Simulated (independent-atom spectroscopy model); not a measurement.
X-ray reflectivity of In / Si

Simulated: specular X-ray reflectivity by Parratt recursion with Névot-Croce roughness and Henke factors; no beam divergence or background; θ is the grazing angle of incidence, not 2θ. Photon energy 8047.8 eV; layers from the top.

```
layer  density (g/cm³)  thickness (nm)  roughness of its top (nm)
   In             6.22            1.89                       0.54
   Si             2.33       substrate                       0.63
```

```csv
θ (°),log₁₀ R
0.1,-0.03
0.15,-0.05
0.2,-0.08
0.25,-0.73
0.3,-1.14
0.35,-1.39
0.4,-1.59
0.45,-1.75
0.5,-1.89
0.55,-2.02
0.6,-2.14
0.65,-2.25
0.7,-2.36
0.75,-2.46
0.8,-2.57
0.85,-2.67
0.9,-2.77
0.95,-2.87
1,-2.97
1.05,-3.08
1.1,-3.18
1.15,-3.29
1.2,-3.39
1.25,-3.50
1.3,-3.61
1.35,-3.72
1.4,-3.84
1.45,-3.95
1.5,-4.07
1.55,-4.20
1.6,-4.32
1.65,-4.45
1.7,-4.58
1.75,-4.72
1.8,-4.85
1.85,-4.99
1.9,-5.13
1.95,-5.28
2,-5.42
2.05,-5.57
2.1,-5.71
2.15,-5.84
2.2,-5.97
2.25,-6.09
2.3,-6.20
2.35,-6.30
2.4,-6.39
2.45,-6.47
2.5,-6.55
2.55,-6.62
```

The reflectivity stays below one half from 0.25° on. Away from its ends the grid shows no minima deeper than 0.02 in log₁₀ R, and log₁₀ R is -6.6 at 2.55°.
